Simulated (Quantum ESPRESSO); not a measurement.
Field gradients of H8N2ClF from a PBE PAW density (pw.x of a modified build of Quantum ESPRESSO, JTH datasets) with the all-electron reconstruction of Petrilli and co-workers. The input of pw.x:

```
&CONTROL
  calculation = 'scf'
  prefix = 'x'
  pseudo_dir = './pseudo'
  outdir = './out'
  tprnfor = .true.
/
&SYSTEM
  ibrav = 0
  nat = 12
  ntyp = 4
  ecutwfc = 60
  ecutrho = 240
  occupations = 'fixed'
  nbnd = 20
/
&ELECTRONS
  conv_thr = 1e-11
/
ATOMIC_SPECIES
H 1.008 H.GGA_PBE-JTH.UPF
N 14.007 N.GGA_PBE-JTH.UPF
Cl 35.450 Cl.GGA_PBE-JTH.UPF
F 18.998 F.GGA_PBE-JTH.UPF
CELL_PARAMETERS angstrom
    4.687974412397     0.000000000000     0.000000000000
   -2.343987206198     4.059904933427     0.000000000000
    0.000000000000     0.000000000000     8.193800321000
ATOMIC_POSITIONS crystal
H      0.547651231900     0.095302463700     0.879499647300
H      0.456498179800     0.543501820300     0.450148374400
H      0.904697536400     0.452348768200     0.879499647300
H      0.456498179800     0.912996359500     0.450148374400
H      0.547651231900     0.452348768200     0.879499647300
H      0.087003640600     0.543501820300     0.450148374400
H      0.333333333400     0.666666666700     0.283125825400
H      0.666666666733     0.333333333367     0.701634688000
N      0.333333333400     0.666666666700     0.410656093600
N      0.666666666733     0.333333333367     0.830807234500
Cl     0.333333333400     0.666666666700     1.020765701300
F      0.666666666733     0.333333333367     0.504446392000
K_POINTS automatic
6 6 3 0 0 0
```
The cell was made here from a computed Materials Project entry: one of 2 F replaced by Cl, cell and atoms relaxed (PBE without dispersion, pw.x of Quantum ESPRESSO, symmetry kept). The parent is H4NF in P6₃mc; whether this form has been observed was not checked. The swapped cell is a model, not a known phase. Stability against distortions was not tested.

Vzz is the sum of three terms, each taken along its main axis: the smooth valence density, the ions (nucleus and frozen core) with the augmentation charges of all other spheres, and the all-electron minus smooth density in the atom's own sphere. The split hangs on the datasets.  Cores are frozen. Against all-electron runs on small test molecules, this scheme's |Vzz| missed by −3 to +1 % on H, under 1 % on N, −3 to −9 % on Cl, −6 to +4 % (−29 % in KF) on F.

```tsv
site	smooth valence density	ions and other spheres	own sphere	Vzz (a.u.)
H1 (atoms 1, 3, 5)	-1.292	1.556	?	?
H2 (atoms 2, 4, 6)	-1.399	1.639	?	?
H3 (atom 7)	-1.297	1.565	?	?
H4 (atom 8)	-1.491	1.703	?	?
N2 (atom 10)	-0.095	0.077	?	?
Cl (atom 11)	-0.021	0.046	?	?
F (atom 12)	-0.006	0.000	?	?
```

Problem. Some entries are withheld; supply them.

Solution. 
- H1 (atoms 1, 3, 5), own sphere: -0.004
- H1 (atoms 1, 3, 5), Vzz (a.u.): 0.260
- H2 (atoms 2, 4, 6), own sphere: -0.004
- H2 (atoms 2, 4, 6), Vzz (a.u.): 0.236
- H3 (atom 7), own sphere: -0.004
- H3 (atom 7), Vzz (a.u.): 0.264
- H4 (atom 8), own sphere: -0.004
- H4 (atom 8), Vzz (a.u.): 0.207
- N2 (atom 10), own sphere: -0.024
- N2 (atom 10), Vzz (a.u.): -0.041
- Cl (atom 11), own sphere: 0.330
- Cl (atom 11), Vzz (a.u.): 0.355
- F (atom 12), own sphere: -0.042
- F (atom 12), Vzz (a.u.): -0.048
